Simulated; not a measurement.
BN:
```
BN
1.0
    2.50644     0.00000     0.00000
   -1.25322     2.17064     0.00000
    0.00000     0.00000     6.61708
B N
2 2
Direct
  0.33333   0.66667   0.25000
  0.66667   0.33333   0.75000
  0.33333   0.66667   0.75000
  0.66667   0.33333   0.25000
```

This is the PBE+D3(BJ)-relaxed structure.

Question: All from PBE+D3(BJ) in a plane-wave PAW code, unless another level is named. Estimate the Born charges (a third of the trace).

Answer: B +2.06, N -2.06 e.

Question: What about the static dielectric constant ε0 (ions relaxed, cell fixed)?

Answer: 6.56 (xx = yy), 3.17 (zz).

Space group P6_3/mmc. The PBE+D3(BJ) relaxation kept the symmetry of its start; phonons on a q-mesh show no instability.

Potentials: the later of the program's two PAW sets.
